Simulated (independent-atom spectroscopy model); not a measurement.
# X-ray reflectivity of ZrN / ZnO / MgO

Simulated: specular X-ray reflectivity by Parratt recursion with Névot-Croce roughness and Henke factors; no beam divergence or background; θ is the grazing angle of incidence, not 2θ. Photon energy 8047.8 eV; layers from the top.

```
layer  density (g/cm³)  thickness (nm)  roughness of its top (nm)
  ZrN             6.59            54.3                       0.39
  ZnO             4.93            8.75                       0.29
  MgO             3.58       substrate                        0.3
```

```tsv
θ (°)	log₁₀ R
0.07	-0.01
0.09	-0.01
0.11	-0.01
0.13	-0.02
0.15	-0.02
0.17	-0.02
0.19	-0.03
0.21	-0.03
0.23	-0.04
0.25	-0.04
0.27	-0.05
0.29	-0.06
0.31	-0.08
0.33	-0.11
0.35	-0.25
0.37	-0.54
0.39	-0.87
0.41	-0.94
0.43	-1.25
0.45	-1.21
0.47	-1.40
0.49	-1.63
0.51	-1.45
0.53	-1.79
0.55	-1.89
0.57	-1.68
0.59	-2.04
0.61	-2.17
0.63	-1.91
0.65	-2.16
0.67	-2.45
0.69	-2.18
0.71	-2.27
0.73	-2.58
0.75	-2.49
0.77	-2.44
0.79	-2.58
0.81	-2.73
0.83	-2.72
0.85	-2.65
0.87	-2.74
0.89	-3.01
0.91	-2.90
0.93	-2.75
0.95	-2.99
0.97	-3.30
0.99	-2.92
1.01	-2.90
1.03	-3.37
1.05	-3.32
```

The reflectivity stays below one half from 0.37° on. Away from its ends the grid shows 10 minima deeper than 0.02 in log₁₀ R, and log₁₀ R is -3.3 at 1.05°. Above the critical angle this step would barely resolve the fastest fringes.
